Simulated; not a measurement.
Input:

Input:
```yaml
crystal:
  lattice:
    - [3.801869321, 0.0, 0.0]
    - [-1.9009346605, 3.2925154139, 0.0]
    - [0.0, 0.0, 6.5189]
  atoms:
    - { symbol: In, position: [0.6666666667, 0.3333333333, 0.78038] }
    - { symbol: In, position: [0.3333333333, 0.6666666667, 0.21962] }
    - { symbol: Te, position: [0.0, 0.0, 0.5] }
    - { symbol: O, position: [0.6666666667, 0.3333333333, 0.12817] }
    - { symbol: O, position: [0.3333333333, 0.6666666667, 0.87183] }
kpoints:
  mp_grid: { grid: [7, 7, 4] }
basis: { xc_grid: 2 }
hamiltonian:
  xc: pbe
  pseudopotentials: { paw: { folder: ./paw }, kind: paw }
scf:
  occupations: { method: gaussian, width: 0.05 }
relax:
  f_tol: 0.02
  max_steps: 150
  cell: {}
output: { eigenvalues: true }
```

Output (shortened):

```
Pseudopotential: In, paw, valence charge 13
Pseudopotential: Te, paw, valence charge 16
Pseudopotential: O, paw, valence charge 6
Functional definition: PBE
Crystal: 5 atoms, lattice volume = 81.602 Å³
Basis set: ecut = 420 eV, 1605 PW (Γ), exchange–correlation on 54×54×90 points (8 copies of the dense FFT grid, shifted against one another)
Bands: 33, of which v1, the nominal top of the filled ones, is band 27 counted from 1 (26 counted from 0)
Symmetry: 12 space group operations
Space group: P-3m1 (ITA 164), of the structure as read, at distance tolerance 4.3e-5 Å
k-points: 28 of 196
SCF 1 converged in 9 iterations: F = -19309.612238 eV  dr2 = 3.87e-8
relax step   1: F+E_penalty+E_count = -19309.61223785 eV  Δ(F+E_penalty+E_count) = +0.000e0 eV  max|allowed force component| = 2.212e0 eV/Å  Δτ_max = 0.0000 Å  P = +10.917 GPa  Ω = 81.602 Å³  (9 SCF iters, dr2 threshold 1.00e-7 eV, accepted)
Crystal: 5 atoms, lattice volume = 89.432 Å³
Basis set: ecut = 420 eV, 1763 PW (Γ), exchange–correlation on 54×54×90 points (8 copies of the dense FFT grid, shifted against one another)
SCF 2 converged in 7 iterations: F = -19310.233979 eV  dr2 = 8.19e-8
relax step   2: F+E_penalty+E_count = -19310.23397851 eV  Δ(F+E_penalty+E_count) = -6.217e-1 eV  max|allowed force component| = 4.277e-1 eV/Å  Δτ_max = 0.1698 Å  P = +1.329 GPa  Ω = 89.432 Å³  energy of the carried Pulay correction = -9.454e-3 eV  (7 SCF …
Crystal: 5 atoms, lattice volume = 90.897 Å³
SCF 3 converged in 6 iterations: F = -19310.284636 eV  dr2 = 1.68e-7
relax step   3: F+E_penalty+E_count = -19310.28463623 eV  Δ(F+E_penalty+E_count) = -5.066e-2 eV  max|allowed force component| = 2.939e-1 eV/Å  Δτ_max = 0.0700 Å  P = -0.158 GPa  Ω = 90.897 Å³  energy of the carried Pulay correction = -1.113e-2 eV  (6 SCF …
Crystal: 5 atoms, lattice volume = 90.650 Å³
Basis set: ecut = 420 eV, 1799 PW (Γ), exchange–correlation on 54×54×90 points (8 copies of the dense FFT grid, shifted against one another)
SCF 4 converged in 6 iterations: F = -19310.304441 eV  dr2 = 9.85e-8
relax step   4: F+E_penalty+E_count = -19310.30444144 eV  Δ(F+E_penalty+E_count) = -1.981e-2 eV  max|allowed force component| = 2.116e-1 eV/Å  Δτ_max = 0.0150 Å  P = +0.244 GPa  Ω = 90.650 Å³  energy of the carried Pulay correction = -1.085e-2 eV  (6 SCF …
Crystal: 5 atoms, lattice volume = 90.848 Å³
Basis set: ecut = 420 eV, 1789 PW (Γ), exchange–correlation on 54×54×90 points (8 copies of the dense FFT grid, shifted against one another)
SCF 5 converged in 6 iterations: F = -19310.307759 eV  dr2 = 5.31e-8
relax step   5: F+E_penalty+E_count = -19310.30775874 eV  Δ(F+E_penalty+E_count) = -3.317e-3 eV  max|allowed force component| = 1.762e-1 eV/Å  Δτ_max = 0.0186 Å  P = +0.020 GPa  Ω = 90.848 Å³  energy of the carried Pulay correction = -1.107e-2 eV  (6 SCF …
Crystal: 5 atoms, lattice volume = 90.439 Å³
SCF 6 converged in 5 iterations: F = -19310.315932 eV  dr2 = 1.31e-7
relax step   6: F+E_penalty+E_count = -19310.31593156 eV  Δ(F+E_penalty+E_count) = -8.173e-3 eV  max|allowed force component| = 9.284e-2 eV/Å  Δτ_max = 0.0211 Å  P = +0.047 GPa  Ω = 90.439 Å³  energy of the carried Pulay correction = -1.061e-2 eV  (5 SCF …
Crystal: 5 atoms, lattice volume = 90.646 Å³
SCF 7 converged in 5 iterations: F = -19310.316915 eV  dr2 = 1.56e-8
relax step   7: F+E_penalty+E_count = -19310.31691498 eV  Δ(F+E_penalty+E_count) = -9.834e-4 eV  max|allowed force component| = 9.069e-3 eV/Å  Δτ_max = 0.0070 Å  P = +0.006 GPa  Ω = 90.646 Å³  energy of the carried Pulay correction = -1.084e-2 eV  (5 SCF …
Crystal: 5 atoms, lattice volume = 90.646 Å³
Basis set: ecut = 420 eV, 1789 PW (Γ), exchange–correlation on 54×54×100 points (8 copies of the dense FFT grid, shifted against one another)
SCF 8 converged in 7 iterations: F = -19310.350215 eV  dr2 = 1.96e-11
relax step   8: F+E_penalty+E_count = -19310.35021492 eV  Δ(F+E_penalty+E_count) = -3.330e-2 eV  max|allowed force component| = 9.227e-3 eV/Å  Δτ_max = 0.0000 Å  P = +0.507 GPa  Ω = 90.646 Å³  stress off target by 1.05e0 GPa  SCF on the basis re-selected at …
Crystal: 5 atoms, lattice volume = 91.246 Å³
Basis set: ecut = 420 eV, 1801 PW (Γ), exchange–correlation on 54×54×100 points (8 copies of the dense FFT grid, shifted against one another)
SCF 9 converged in 4 iterations: F = -19310.352329 eV  dr2 = 4.82e-7
relax step   9: F+E_penalty+E_count = -19310.35232855 eV  Δ(F+E_penalty+E_count) = -2.114e-3 eV  max|allowed force component| = 2.304e-2 eV/Å  Δτ_max = 0.0057 Å  P = -0.036 GPa  Ω = 91.246 Å³  energy of the carried Pulay correction = -6.965e-4 eV  (4 SCF …
Crystal: 5 atoms, lattice volume = 91.224 Å³
SCF 10 converged in 5 iterations: F = -19310.352476 eV  dr2 = 1.49e-8
relax step  10: F+E_penalty+E_count = -19310.35247644 eV  Δ(F+E_penalty+E_count) = -1.479e-4 eV  max|allowed force component| = 3.601e-3 eV/Å  Δτ_max = 0.0019 Å  P =  0.000 GPa  Ω = 91.224 Å³  energy of the carried Pulay correction = -6.717e-4 eV  (5 SCF …
Crystal: 5 atoms, lattice volume = 91.224 Å³
SCF 11 converged in 6 iterations: F = -19310.353202 eV  dr2 = 7.59e-12
relax step  11: F+E_penalty+E_count = -19310.35320186 eV  Δ(F+E_penalty+E_count) = -7.254e-4 eV  max|allowed force component| = 3.499e-3 eV/Å  Δτ_max = 0.0000 Å  P = +0.003 GPa  Ω = 91.224 Å³  stress off target by 2.55e-2 GPa  SCF on the basis re-selected at …
SCF converged after 6 iterations
Free energy (F): -19310.353202 eV
Harris-Foulkes:  -19310.353202 eV  (|F-HF|=7.28e-12)
Internal energy: -19310.350809 eV  (E = F + TS)
E sigma→0 (E₀):  -19310.352005 eV
Entropy (-TS):   -0.002393 eV (-0.479 meV/atom)
Fermi energy:    10.697651 eV
--- Per-component energies (eV) ---
  E_band       = -252.698870
  E_kinetic    = 944.945565
  E_local      = -4062.488889  (includes V_loc(G=0)·N_el)
  E_nonlocal   = 827.576823
  E_hartree    = 1769.955998
  E_xc         = -548.236162
  E_vxc        = -459.692459  (∫ρ·V_xc dr)
  E_paw        = -13419.822194  (= ΣΔE_a)
  E_vpaw       = -1042.953968  (= ΣTr[D̂ρ^β])
  E_aug_tail   = 0.002027  (compensation charges beyond the density's cutoff)
  E_ewald      = -4822.283978
  E_smearing   = -0.002393  (= −TS)
  E_closure    = 0.000000  (closes the sum)
  Σ components = -19310.353202   (vs F -19310.353202, Δ=0.00e0)
--- Forces (eV/Å), atoms counted from 1 ---
  atom   1  In     0.00000000     0.00000000    -0.00222378
  atom   2  In     0.00000000     0.00000000     0.00222378
  atom   3  Te     0.00000000     0.00000000     0.00000000
  atom   4  O      0.00000000     0.00000000    -0.00349940
  atom   5  O      0.00000000     0.00000000     0.00349940
  max |Σ_I F_I| component: 2.02e-18 eV/Å
--- Stress (GPa, compression-positive) ---
       -0.008282       0.000000       0.000000
        0.000000      -0.008282       0.000000
        0.000000       0.000000       0.025478
  P = ⅓ Tr σ = 0.0030 GPa (0.030 kbar)
--- Band table (eV; the first three rows and the last of 28) ---
  k-point 0: bands = ["-26.0705", "-26.0601", "-26.0601", "-26.0366", "-26.0366", "-8.6327", "-7.9382", "-4.2383", "-4.2383", "-4.1863", "-4.1863", "-4.1682", "-4.0027", "-4.0027", "-3.9577", "-3.9577", "-3.4104", "-1.4533", "3.8616", "6.2131", "6.7175", …
  k-point 1: bands = ["-26.0705", "-26.0601", "-26.0601", "-26.0366", "-26.0366", "-8.6295", "-7.9399", "-4.2404", "-4.2404", "-4.1853", "-4.1853", "-4.1616", "-4.0022", "-4.0022", "-3.9570", "-3.9570", "-3.4513", "-1.4173", "4.1145", "6.1222", "6.7189", …
  k-point 2: bands = ["-26.0705", "-26.0601", "-26.0601", "-26.0366", "-26.0366", "-8.6264", "-7.9416", "-4.2424", "-4.2424", "-4.1843", "-4.1843", "-4.1544", "-4.0017", "-4.0017", "-3.9563", "-3.9563", "-3.4916", "-1.3829", "4.5226", "5.7296", "6.5418", …
  k-point 27: bands = ["-26.0662", "-26.0625", "-26.0618", "-26.0335", "-26.0308", "-8.2376", "-8.1144", "-4.1818", "-4.0925", "-4.0869", "-4.0717", "-4.0406", "-4.0031", "-3.9802", "-3.9736", "-3.5739", "-3.4587", "0.1608", "3.7301", "3.9443", "4.6743", …
--- Relaxed structure (9 steps of the walk, 9 accepted, 2 SCFs on fresh bases) ---
  F+E_penalty+E_count = -19310.35320186 eV   max|allowed force component| = 3.499e-3 eV/Å   (the final SCF, on the basis selected at the relaxed cell)
  cell:  # Å, volume = 91.2235 Å³
    - [3.793234414160766, 0.0, 3.39744647273931e-17]
    - [-1.896617207080383, 3.2850373651726055, -1.698723236369655e-17]
    - [5.825453728420749e-17, 0.0, 7.320771236529473]
  atoms:
    - { symbol: In, position: [0.6666666666666666, 0.3333333333333333, 0.8095487396962162] }
    - { symbol: In, position: [0.3333333333333333, 0.6666666666666666, 0.19045126030378368] }
    - { symbol: Te, position: [0.0, 0.0, 0.5] }
    - { symbol: O, position: [0.6666666666666666, 0.3333333333333333, 0.11868486412959758] }
    - { symbol: O, position: [0.3333333333333333, 0.6666666666666666, 0.8813151358704024] }
```

Cost: roughly 60 core-seconds on shared cores.

The start of the workflow was typed in or built on a structure type; neither database checked (COD, Materials Project) lists it. Its standing as an ambient phase is unchecked. Symmetry was held in the PBE relaxation; its stability against distortions is not shown here. Scalar-relativistic: spin–orbit coupling is off unless named, which matters more the heavier the elements.

Potentials: the earlier of the program's two PAW sets.

The program is a plane-wave DFT code.
